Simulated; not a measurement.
ScMo3C (anti-perovskite, space group No. 221), a = 4.217 Å, b = 4.217 Å, c = 4.217 Å, α = 90.00°, β = 90.00°, γ = 90.00°.

Relaxed with r²SCAN in a plane-wave PAW code. Indices refer to the conventional cell of Pm-3m, a = b = c = 4.217 Å, α = β = γ = 90.00°.

Task: Simulate the powder diffraction pattern (Cu Kα, λ = 1.54184 Å; lines above 1 %) up to 2θ = 90°.

Result: Simulated powder pattern, Cu Kα, λ = 1.54184 Å (kinematic, ideal powder, no thermal factors, no anomalous dispersion; the 30 strongest lines at most, above 1 %, up to 2θ = 90°):

| 2θ (°) | d (Å) | I/Imax (%) | hkl |
|---|---|---|---|
| 21.07 | 4.217 | 13 | (100) |
| 29.97 | 2.982 | 4.2 | (110) |
| 36.92 | 2.435 | 100 | (111) |
| 42.89 | 2.109 | 55 | (200) |
| 48.26 | 1.886 | 5.1 | (210) |
| 53.20 | 1.722 | 2.0 | (211) |
| 62.27 | 1.491 | 34 | (220) |
| 66.52 | 1.406 | 2.4 | (221)+(300) |
| 74.65 | 1.271 | 36 | (311) |
| 78.58 | 1.217 | 11 | (222) |
| 82.47 | 1.170 | 1.1 | (320) |
| 86.32 | 1.127 | 1.2 | (321) |

The start of the workflow was typed in or built on a structure type; neither database checked (COD, Materials Project) lists it. Whether it is the stable phase at ambient conditions was not checked. Symmetry was held in the r²SCAN relaxation; whether a distortion lowers the energy is not shown. No spin polarisation was allowed.

Potentials: the earlier of the program's two PAW sets. The files were generated under PBE; for other functionals the program regenerates the frozen cores, and for LDA and PBEsol the local potential too.
